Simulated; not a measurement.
Mg₂Ge (anti-fluorite)

```
Mg2Ge
1.0
    0.00000     3.21062     3.21062
    3.21062     0.00000     3.21062
    3.21062     3.21062     0.00000
Ge Mg
1 2
Cartesian
  0.00000   0.00000   0.00000
  1.60531   1.60531   1.60531
  4.81594   4.81594   4.81594
```

The atoms are displaced by Q × the pattern below (from a DFPT mode at Γ, largest move 1; Q in Å), at fixed cell. It is one choice among 3 degenerate patterns.

```csv
atom,x,y,z
Ge1,0.000,0.000,-0.669
Mg2,0.000,0.000,1.000
Mg3,0.000,0.000,1.000
```

All values below come from PBE (plane waves to 420 eV, PAW, scalar-relativistic). k mesh 9×9×9 (Γ-centred), Fermi-Dirac smearing 0.05 eV. Mg2Ge was relaxed with its symmetry unable to fall.

At one point of the scan the forces (eV/Å) are:

| atom | Fx | Fy | Fz |
|---|---|---|---|
| Ge1 | 0.000 | 0.000 | -0.767 |
| Mg2 | 0.000 | 0.000 | 0.383 |
| Mg3 | 0.000 | 0.000 | 0.383 |

Which point is it?
(A) Q = -0.050 Å
(B) Q = -0.017 Å
(C) Q = -0.100 Å
(D) Q = -0.067 Å

C, Q = -0.100 Å

(A displaced cell: forces are minus the slopes of the energy, force constants its curvatures, and phonons follow from these.)
